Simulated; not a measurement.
Monolayer MnGe2N4 (MA2Z4 (octahedral core, outer Z over the far inner Z)-type, P-3m1 in the vacuum cell, 7 atoms) under equal strain ε along x and y, atoms relaxed, PBE (plane waves, PAW). Strained cells keep size and symmetry, so buckling is not allowed; words on stability below refer to the unstrained layer.

```
ε (%)  tension xx (N/m)  gap on the k-mesh (eV)
-----  ----------------  ----------------------
-4                    ?                       ?
-2               -10.53                    0.56
0                  0.00                    0.71
2                  8.86                    0.83
4                 16.16                    0.90
```

Task: Fit the shown tensions and predict the withheld one.

Result: A parabola gives σ = -0.02 + 485.0ε + (-2019)ε² N/m, whose slope estimates C11 + C12. At ε = -0.04 that is -22.65 N/m. The run itself gave -22.77 N/m.

Task: Do the same for the gap, with a straight line.

Result: E_g = 0.69 + (5.70)ε eV gives 0.46 eV. The run gave 0.38 eV, so a line does not hold over the range.

The layer was typed in or built on a layer type; whether it exists free-standing was not checked. Symmetry was held in the PBE relaxation; its stability against distortions is not shown here. Magnetic state: ferromagnetic, which is not the lowest state found: a collinear order in a doubled cell, q = (1 0 0)/2, came out slightly lower in energy for the unstrained layer. The tensions and gaps here are those of the ferromagnetic state. No Hubbard U is applied. Spin–orbit coupling is left out wherever it is not named.

Potentials: the later of the program's two PAW sets.
